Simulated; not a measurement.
BeSe:
```xyz
2
Lattice="0.0000 2.5643 2.5643 2.5643 0.0000 2.5643 2.5643 2.5643 0.0000" Properties=species:S:1:pos:R:3 pbc="T T T"
Be     0.0000     0.0000     0.0000
Se     3.8464     3.8464     3.8464
```

Relaxed with PBEsol.

Q: Give the optical modes at the zone centre with their infrared activity from DFPT, DFT-PBEsol with PAW potentials.

A: Transverse frequencies, without the LO–TO term; a row sums one degenerate level.

| ω (cm⁻¹) | degeneracy | IR ((D/Å)²/amu) | activity | symmetry |
|---|---|---|---|---|
| 509 | 3 | 20.02 | IR | T2 |

Q: How high does the top mode go among those that the LO–TO term moves?

A: 573 cm⁻¹ for q along x.

Space group F-43m (zinc blende). The cell was relaxed with PBEsol under the symmetry of its start.

Potentials: the earlier of the program's two PAW sets. The files were generated under PBE; for other functionals the program regenerates the frozen cores, and for LDA and PBEsol the local potential too.
